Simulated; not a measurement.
**CdCl2-type YTe₂**

Method: PBE, scalar-relativistic; no spin polarisation; PAW, 420 eV, 10×10×10 k-mesh, Gaussian smearing of 0.05 eV; PAW files: the program's generated set soft_2.

```
Y Te
1.0
     2.15028    1.24147    6.89655
    -2.15028    1.24147    6.89655
     0.00000   -2.48293    6.89655
Y Te
1 2
Direct
  0.00000 0.00000 0.00000
  0.24688 0.24688 0.24688
  0.75312 0.75312 0.75312
```

The structure was built from a prototype; whether the compound forms in it isn't claimed.

The geometry was relaxed with PBE and stays fixed; the gap of the first row includes a band path, the others are on their meshes. A negative pressure means that the level wants a smaller cell.

| level | k-mesh | gap (eV) | P (GPa) | rough cost (core-min) |
| --- | --- | --- | --- | --- |
| PBE | 10×10×10 | metal | 0.0 | – |

(1) What do the gap and the pressure become under LDA (10×10×10)?

(2) What do the gap and the pressure become under r²SCAN (10×10×10, 500 eV)?

(3) What do the gap and the pressure become under PBE with spin–orbit coupling (10×10×10)?

(4) What do the gap and the pressure become under PBEsol (10×10×10)?

Answers:

(1) Gap zero (metallic), pressure -3.2 GPa; cost of the order of 21 core-seconds.

(2) Gap zero (metallic), pressure -0.1 GPa; cost roughly 70 core-seconds.

(3) Gap zero (metallic), pressure 0.1 GPa; cost of the order of 3 core-minutes.

(4) Gap zero (metallic), pressure -2.0 GPa; cost roughly 21 core-seconds.

**Reading the ladder.**

The pressures rise from LDA over PBEsol to PBE. The gradient terms favour an uneven density and so weaken the binding; PBEsol's are smaller than PBE's, and LDA has none.

The cell is a metal with an odd number of electrons, and spin polarisation wasn't tried. The structure is built of weakly bound layers, and this functional has no dispersion term, so their spacing and all that hangs on it (volume, the soft elastic constants, low modes, dielectric constants) are poorly given.

Pressures are a third of the stress tensor's trace; costs are rough, on shared cores (Arm Neoverse V1).
